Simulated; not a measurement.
TiNi4GeO8 in space group F-43m (No. 216; Pearson symbol cF56) at seven volumes, the unnamed program at the r²SCAN level (PAW), atoms relaxed in a fixed cubic cell at each. One row is withheld.

```
V (Å³/atom)  P (GPa)  gap on the k-mesh (eV)
-----------  -------  ----------------------
9.196              ?                       ?
9.499          14.54                    2.03
9.803           6.68                    2.05
10.106          0.01                    2.07
10.409         -5.65                    2.08
10.712        -10.44                    2.09
11.015        -14.48                    2.09
```

Task: Fit the shown pressures and predict the withheld one.

Result: P = (3/2)B₀(x^(7/2) − x^(5/2))[1 + (3/4)(B′ − 4)(x − 1)] with x = (V₀/V)^(2/3). Least squares on the six rows gives V₀ = 10.106 Å³/atom, B₀ = 204 GPa, B′ = 4.50. At V = 9.196, x = 1.0649 and P = 23.82 GPa. The run itself gave 23.82 GPa.

Task: Do the same for the gap.

Result: A parabola in y = ln(V/V₀) gives E_g = 2.07 + (0.5)y + (-3)y² eV; at y = -0.0944 that is 2.00 eV. The run gave 2.00 eV.

The workflow started from a Materials Project entry (that database holds measured and hypothetical structures alike); the Crystallography Open Database copy checked does not list it. With Ti and Ge taken as one species the cell has the higher symmetry Fd-3m, so it may be an ordered model of a mixed-site phase. Whether it is the stable phase at ambient conditions was not checked. The r²SCAN relaxation kept the symmetry of its start; whether a distortion lowers the energy is not shown. Magnetic state: ferromagnetic, chosen from 3 collinear starts compared on coarse meshes (ties went to the first, and starts can fall back to one state), not a proven ground state. Other orbital occupations within this spin state were not tried. No Hubbard U is applied. Scalar-relativistic: spin–orbit coupling is off unless named, which matters more the heavier the elements.

Potentials: the later of the program's two PAW sets.
